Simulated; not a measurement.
Formation energies at 0 K from PBE in a plane-wave PAW code, against the elements in the same set-up, with no fitted corrections:

| phase | ΔH_f (eV/atom) |
|---|---|
| ScCo2, cubic Laves (MgCu2 type) | -0.355 |
| Sc2Co, I4/mcm (Co on 4a, Sc on 8h) | -0.255 |
| Sc2C, P-3m1 (Sc on 2d, C on 1b) | -0.432 |
| ScCo, CsCl type | -0.357 |
| Co2C, Pnnm (Co on 4g, C on 2a) | 0.105 |
| ScC, rock salt | -0.146 |

Problem. Is ScCo3C, anti-perovskite stable against these phases and the elements? Estimate its formation energy too.

Solution. Its ΔH_f is -0.292 eV/atom. The lowest competing mixture is 0.60 ScCo2 + 0.20 Co + 0.20 C (fractions of atoms) at -0.213 eV/atom, so it lies 79 meV/atom below it and is stable within this set. The full set behind this holds at least three quarters of the ordered compounds of these elements in the selection from the Crystallography Open Database that was checked; others could change the result.

Spin orders computed, not proven ground states: ScCo2, cubic Laves (MgCu2 type) ferrimagnetic. Standing as an ambient phase not checked: ScCo3C, anti-perovskite; ScCo2, cubic Laves (MgCu2 type); Sc2Co, I4/mcm (Co on 4a, Sc on 8h); Sc2C, P-3m1 (Sc on 2d, C on 1b); ScCo, CsCl type; Co2C, Pnnm (Co on 4g, C on 2a); ScC, rock salt. Began spin-polarised and lost the moments: Sc2Co, I4/mcm (Co on 4a, Sc on 8h); ScCo, CsCl type; Co2C, Pnnm (Co on 4g, C on 2a). All cells were relaxed under the symmetry of their starts (and spin orders); stability against distortions was not tested throughout. ScCo3C, Sc2C and ScC ran without spin polarisation; a magnetic ground state of ScCo3C, if there is one, would make its formation energy more negative.

Potentials: the later of the program's two PAW sets.

Formation energies count from the lowest solids of the elements computed at the same level, not from gases.
